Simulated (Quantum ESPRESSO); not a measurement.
Field gradients of K$_{3}$YF$_{6}$ from a PBE PAW density (pw.x of a modified build of Quantum ESPRESSO, JTH datasets) with the all-electron reconstruction of Petrilli and co-workers, 22.5 Ha, k-mesh 4×4×4 through Γ:

```xyz
10
Lattice="0.0000 4.7181 4.7181 4.7181 0.0000 4.7181 4.7181 4.7181 0.0000" Properties=species:S:1:pos:R:3 pbc="T T T"
K      7.0772     7.0772     7.0772
K      2.3591     2.3591     2.3591
K      4.7181     4.7181     4.7181
Y      0.0000     0.0000     0.0000
F      2.1814     4.7181     4.7181
F      7.2548     4.7181     4.7181
F      4.7181     2.1814     4.7181
F      4.7181     7.2548     4.7181
F      4.7181     4.7181     2.1814
F      4.7181     4.7181     7.2548
```
The geometry is a computed Materials Project entry, not a measured one. It is K3YF6 in Fm-3m; whether this form has been observed was not checked. Stability against distortions was not tested. Forces on the atoms reach 0.16 eV/Å at this level. The run has no spin polarisation.

Vzz is the sum of three terms, each taken along its main axis: the smooth valence density, the ions (nucleus and frozen core) with the augmentation charges of all other spheres, and the all-electron minus smooth density in the atom's own sphere. The split hangs on the datasets.  Cores are frozen. Against all-electron runs on small test molecules, this scheme's |Vzz| missed by −6 to +4 % (−29 % in KF) on F.

```json
[
 {"site": "F (atoms 5, 6, 7, 8, 9, 10)", "smooth valence density": "-0.416", "ions and other spheres": "0.426", "own sphere": "___", "Vzz (a.u.)": "___"}
]
```

Question: Complete the blanks.

Answer: 
- F (atoms 5, 6, 7, 8, 9, 10), own sphere: -0.033
- F (atoms 5, 6, 7, 8, 9, 10), Vzz (a.u.): -0.022
